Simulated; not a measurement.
A run. Input:

Input:
```yaml
crystal:
  lattice:
    - [0.0, 2.2085749939, 2.2085749939]
    - [2.2085749939, 0.0, 2.2085749939]
    - [2.2085749939, 2.2085749939, 0.0]
  atoms:
    - { symbol: N, position: [0.0, 0.0, 0.0] }
    - { symbol: Ta, position: [0.5, 0.5, 0.5] }
kpoints:
  mp_grid: { grid: [16, 16, 16] }
  band_path:
    path:
      - [[0.0, 0.0, 0.0], [0.5, 0.0, 0.5], [0.625, 0.25, 0.625]]  # Γ-X-U
      - [[0.375, 0.375, 0.75], [0.0, 0.0, 0.0], [0.5, 0.5, 0.5], [0.5, 0.25, 0.75], [0.5, 0.0, 0.5]]  # K-Γ-L-W-X
    npoints: 18
basis: { xc_grid: 2 }
hamiltonian:
  xc: pbe
  pseudopotentials: { kind: paw }
scf:
  n_extra_bands: 8
  convergence: { dr2_threshold: 0.0000000001 }
  occupations: { method: gaussian, width: 0.05 }
checkpoint: { write: metal.run }
output:
  forces: true
  stress: true
  eigenvalues: true
  cutoff_correction: 700 eV
  dos:
    e_range: [-15.0, 12.0]
    de: 0.05
    nscf_kmesh: { grid: [24, 24, 24] }
    projected: { site_lists: { cell: [N, Ta] } }
```

Output (shortened):

```
Pseudopotential: N, paw, valence charge 5
Pseudopotential: Ta, paw, valence charge 13
Functional definition: PBE
Crystal: 2 atoms, lattice volume = 21.546 Å³
Basis set: ecut = 420 eV, 411 PW (Γ), exchange–correlation on 48×48×48 points (8 copies of the dense FFT grid, shifted against one another)
Bands: 17, of which v1, the nominal top of the filled ones, is band 9 counted from 1 (8 counted from 0)
Symmetry: 48 space group operations
Space group: Fm-3m (ITA 225), of the structure as read, at distance tolerance 2.8e-5 Å
k-points: 145 of 4096
SCF iter   1: F=—  HF=-10317.915030 eV  |F-HF|=—  |Δ(HF+E_count)|=         —  Δρ=1.80e-3  dr2=3.49e-4  ethr=1.77e-3  ⟨swp⟩=6.0  Hψ=12502  notcnv=0  defer=17
preconditioner: auto → none
SCF iter   2: F=—  HF=-10317.914683 eV  |F-HF|=—  |Δ(HF+E_count)|=   3.46e-4  Δρ=1.05e-3  dr2=1.20e-4  ethr=1.94e-6  ⟨swp⟩=2.2  Hψ=4524  notcnv=0  defer=29
SCF iter   3: F=—  HF=-10317.914792 eV  |F-HF|=—  |Δ(HF+E_count)|=   1.09e-4  Δρ=2.85e-4  dr2=1.23e-5  ethr=6.67e-7  ⟨swp⟩=2.4  Hψ=3045  notcnv=0  defer=29
SCF iter   4: F=—  HF=-10317.914787 eV  |F-HF|=—  |Δ(HF+E_count)|=   4.93e-6  Δρ=1.55e-4  dr2=3.43e-6  ethr=6.85e-8  ⟨swp⟩=1.3  Hψ=2388  notcnv=0  defer=29
SCF iter   5: F=—  HF=-10317.914788 eV  |F-HF|=—  |Δ(HF+E_count)|=   1.14e-6  Δρ=1.52e-5  dr2=3.39e-8  ethr=1.91e-8  ⟨swp⟩=1.8  Hψ=2531  notcnv=0  defer=29
SCF iter   6: F=—  HF=-10317.914788 eV  |F-HF|=—  |Δ(HF+E_count)|=   5.76e-7  Δρ=1.29e-5  dr2=1.69e-8  ethr=1.88e-10  ⟨swp⟩=2.0  Hψ=3403  notcnv=0  defer=29
SCF iter   7: F=—  HF=-10317.914788 eV  |F-HF|=—  |Δ(HF+E_count)|=   4.50e-9  Δρ=3.86e-6  dr2=1.75e-9  ethr=9.39e-11  ⟨swp⟩=1.2  Hψ=2161  notcnv=0  defer=29
SCF iter   8: F=-10317.914788 eV  HF=-10317.914788 eV  |F-HF|=7.09e-11  |Δ(HF+E_count)|=  4.84e-10  Δρ=8.11e-7  dr2=9.35e-11  ethr=1.00e-12  ⟨swp⟩=6.7  Hψ=10633  notcnv=0
SCF 1 converged in 8 iterations: F = -10317.914788 eV  dr2 = 9.35e-11
NSCF: frozen V_eff on 110 k-points
NSCF: frozen V_eff on 413 k-points
SCF converged after 8 iterations
Free energy (F): -10317.914788 eV
Harris-Foulkes:  -10317.914788 eV  (|F-HF|=7.09e-11)
Internal energy: -10317.912824 eV  (E = F + TS)
E sigma→0 (E₀):  -10317.913806 eV
Entropy (-TS):   -0.001964 eV (-0.982 meV/atom)
Estimated correction to a cutoff of 700 eV: -0.005957 eV
Fermi energy:    21.399167 eV
--- Per-component energies (eV) ---
  E_band       = -49.146733
  E_kinetic    = 500.416126
  E_local      = -592.145849  (includes V_loc(G=0)·N_el)
  E_nonlocal   = 59.822727
  E_hartree    = 198.886691
  E_xc         = -279.957451
  E_vxc        = -282.423834  (∫ρ·V_xc dr)
  E_paw        = -8524.226493  (= ΣΔE_a)
  E_vpaw       = -132.589389  (= ΣTr[D̂ρ^β])
  E_aug_tail   = 0.000156  (compensation charges beyond the density's cutoff)
  E_ewald      = -1680.708730
  E_smearing   = -0.001964  (= −TS)
  E_closure    = 0.000000  (closes the sum)
  Σ components = -10317.914788   (vs F -10317.914788, Δ=0.00e0)
  [band-id]    e_kinetic+e_local+e_nonlocal+2·e_hartree+e_vxc+e_vpaw+e_augmentation_tail = -49.146683   (vs E_band -49.146733, Δ=5.00e-5)
--- Forces (eV/Å), atoms counted from 1 ---
  atom   1  N      0.00000000     0.00000000     0.00000000
  atom   2  Ta     0.00000000     0.00000000     0.00000000
  max |Σ_I F_I| component: 0.0 eV/Å
--- Stress (GPa, compression-positive) ---
        0.002687       0.000000       0.000000
        0.000000       0.002687       0.000000
        0.000000       0.000000       0.002687
  P = ⅓ Tr σ = 0.0027 GPa (0.027 kbar)
--- Band table (eV; the first three rows and the last of 145) ---
  k-point 0: bands = ["-48.0856", "-14.3386", "-14.3386", "-14.3386", "2.6612", "17.6090", "17.6090", "17.6090", "19.3394", "19.3394", "19.3394", "21.4793", "21.4793", "22.7896", "30.5727", "45.2120", "45.2120"]
  k-point 1: bands = ["-48.0836", "-14.3719", "-14.3416", "-14.3416", "2.7527", "17.1053", "17.2777", "17.2777", "19.4937", "19.4937", "19.5572", "21.8607", "21.8607", "23.0836", "30.8593", "43.7040", "44.4799"]
  k-point 2: bands = ["-48.0779", "-14.4657", "-14.3502", "-14.3502", "3.0175", "16.0788", "16.5869", "16.5869", "19.8553", "19.8553", "19.8812", "22.7915", "22.7915", "23.8301", "31.6532", "41.4910", "42.8628"]
  k-point 144: bands = ["-48.0151", "-14.8238", "-14.8238", "-14.6337", "4.5302", "14.0267", "14.6608", "14.6608", "21.2165", "21.2165", "24.9009", "25.3615", "25.8554", "31.1495", "33.1424", "33.1424", "36.3477"]
```

Cost: roughly 10 core-seconds on shared cores.

The cell was relaxed with PBE under the symmetry of its start. The run is not spin-polarised. Spin–orbit coupling is left out wherever it is not named.

Potentials: the later of the program's two PAW sets.

The program is a plane-wave DFT code.
